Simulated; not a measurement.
Data:

HgSe:
```
CELL_PARAMETERS angstrom
      4.17511     0.00000     0.00000
     -2.08756     3.61576     0.00000
      0.00000     0.00000     9.57830
ATOMIC_POSITIONS crystal
  Hg 0.00000 0.66418 0.33333
  Hg 0.33582 0.33582 0.00000
  Hg 0.66418 0.00000 0.66667
  Se 0.00000 0.53761 0.83333
  Se 0.46239 0.46239 0.50000
  Se 0.53761 0.00000 0.16667
```

This is the LDA-relaxed structure. x, y and z are the axes in which the lattice vectors are written.

Problem. All from DFT-LDA with PAW potentials, unless another level is named. Estimate the formation energy from the elements (no fitted shifts).

Solution. -0.17 eV/atom.

Problem. Give the hole effective mass.

Solution. 0.45, 0.64, 6.3 mₑ (principal values).

Problem. And the valence-band maximum?

Solution. off the standard path, at k = (-0.062, 0.000, 0.333) in fractions of the reciprocal vectors.

Space group P3_221. The first step of the workflow began from a Materials Project structure, measured or hypothetical; the Crystallography Open Database copy checked does not list it. COD files the formula under space group No. 216. Its standing as an ambient phase is unchecked. The LDA relaxation kept the symmetry of its start; its stability against distortions is not shown here. A crystal of weakly bound chains computed without a dispersion correction: the cell and the soft elastic constants depend strongly on that. The references are the lowest solids computed at this level, not always the standard phases. Spin–orbit coupling is left out wherever it is not named.

Potentials: the later of the program's two PAW sets.

Edges and masses are those of Kohn–Sham bands, whose gap is no quasiparticle gap.
